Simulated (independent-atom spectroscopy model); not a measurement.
**Data sheet for K₂PdC₂ from an independent-atom model**

Density 2.904 g/cm³ (from a DFT-relaxed cell); formula mass 209 g/mol; mass fractions K 37.5 %, Pd 51.0 %, C 11.5 %.

**Photon attenuation.** Mixture-rule values, computed from tabulated elemental coefficients (Elam et al. 2002): photoabsorption, coherent and incoherent scattering.

| hν (keV) | μ/ρ (cm²/g) | half-value layer (mm) | photo (%) | coherent (%) | incoherent (%) |
| --- | --- | --- | --- | --- | --- |
| 1.81 | 1206 | 0.00198 | 99.6 | 0.4 | 0.0 |
| 3.47 | 832.1 | 0.00287 | 99.6 | 0.4 | 0.0 |
| 5 | 549.3 | 0.00434 | 99.5 | 0.5 | 0.0 |
| 8.048 | 155.9 | 0.0153 | 98.7 | 1.3 | 0.0 |
| 17.48 | 18.61 | 0.128 | 94.8 | 4.6 | 0.6 |
| 30 | 18.98 | 0.126 | 97.3 | 2.1 | 0.7 |
| 40 | 8.830 | 0.270 | 95.6 | 2.9 | 1.5 |
| 50 | 4.860 | 0.491 | 93.6 | 3.7 | 2.7 |
| 108 | 0.6734 | 3.54 | 74.3 | 7.1 | 18.7 |
| 300 | 0.1296 | 18.4 | 20.1 | 5.5 | 74.4 |

**Photoelectron survey.** Peak areas are calculated for a homogeneous solid (computed cross sections, dipole angular factors, TPP-2M paths, tabulated binding energies of the elements, no chemical shifts). The TPP-2M gap parameter is set to 0, which shortens the paths if the solid is an insulator. At this photon energy non-dipole terms are ignored and TPP-2M is extrapolated. Listed are full shells bound by more than 14 eV, with kinetic energy above 150 eV and area above 1 % of the strongest (a doublet is listed only if both partners pass the cuts on binding and kinetic energy, and then whole if its stronger partner passes 1 %); Auger lines and the 2s levels of N, O and F are left out, and shallow levels are bands in real solids.

Conditions: photon energy 2984.3 eV, 60° between source and analyser.

| binding energy (eV) | assignment | relative intensity |
| --- | --- | --- |
| 18.3 | K 3p | 5.3 |
| 34.8 | K 3s | 8.0 |
| 50.9 | Pd 4p3/2 | 18.0 |
| 55.7 | Pd 4p1/2 | 9.7 |
| 87.1 | Pd 4s | 10.8 |
| 284.2 | C 1s | 15.4 |
| 294.6 | K 2p3/2 | 33.5 |
| 297.3 | K 2p1/2 | 17.3 |
| 335.2 | Pd 3d5/2 | 59.2 |
| 340.5 | Pd 3d3/2 | 41.5 |
| 378.6 | K 2s | 59.9 |
| 532.3 | Pd 3p3/2 | 100.0 |
| 559.9 | Pd 3p1/2 | 52.5 |
| 671.6 | Pd 3s | 46.7 |

**X-ray fluorescence.** Calculated with the Sherman equation for a thick sample under monochromatic light: primary fluorescence only, ideal detector. Only a fixed set of main lines is modelled (Kα, Kβ; from Sc Lℓ, Lη, Lα, Lβ1-4,6,15, Lγ1-3; from Gd Mα and Mβ, which are rough), and Siegbahn partners within 80 eV are merged at their weighted mean. Lines under 1 keV or 0.3 % are left out.

Conditions: 20.216 keV photons, incidence 45°, take-off 45° from the surface.

```tsv
energy (keV)	assignment	relative intensity	depth (μm)
2.503	Pd Lℓ	2.0	4.5
2.660	Pd Lη	0.66	5.2
2.838	Pd Lα1,2	72.8	6.1
2.990	Pd Lβ1	29.6	7.0
3.062	Pd Lβ3,4	18.4	7.4
3.087	Pd Lβ6	0.62	7.5
3.172	Pd Lβ2,15	7.8	8.1
3.313	K Kα1,2	100.0	3.4
3.329	Pd Lγ1	1.2	3.5
3.553	Pd Lγ2,3	1.3	3.1
3.590	K Kβ1,3	10.5	3.1
```

The depth is the 1/e sampling depth of each line in this geometry.

**X-ray optical constants.** With n = 1 − δ + iβ, δ and β are computed by summing Henke factors over the formula unit; they are rough near edges. The attenuation length counts photoabsorption alone, and no critical angle is given where β exceeds 0.3 δ.

```csv
hν (eV),δ,β,attenuation length (μm),critical angle (°)
85.1,3.598e-02,1.349e-02,0.0859,–
91.84,3.115e-02,9.572e-03,0.112,–
183.3,6.267e-03,1.286e-03,0.419,6.41
462,1.442e-03,1.342e-03,0.159,–
524.9,1.308e-03,1.005e-03,0.187,–
823,7.206e-04,2.792e-04,0.429,–
3780,3.437e-05,8.678e-06,3.01,0.475
6403.8,1.364e-05,1.299e-06,11.9,0.299
9251.7,6.541e-06,3.270e-07,32.6,0.207
17479.3,1.805e-06,2.919e-08,193,0.109
```

The total electron density is 0.805 per Å³.
